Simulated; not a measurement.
**Question.** MoN (rock salt, Fm-3m) is relaxed with plane-wave PAW PBEsol. What lattice parameters of the conventional cell result?

**Answer.** a = 4.292 Å.

**Question.** Is it a metal or does it have a gap at this level?

**Answer.** No gap at this level.

The start of the workflow was typed in or built on a structure type; the Crystallography Open Database copy checked does not list it. COD files the formula under space group No. 186, so this cell is another polymorph or a model. Whether it is the stable phase at ambient conditions was not checked. The PBEsol relaxation kept the symmetry of its start. At this level the phase is mechanically unstable. The workflow began spin-polarised and lost its moments. Scalar-relativistic: spin–orbit coupling is off unless named, which matters more the heavier the elements.

Potentials: the earlier of the program's two PAW sets. The files were generated under PBE; for other functionals the program regenerates the frozen cores, and for LDA and PBEsol the local potential too.
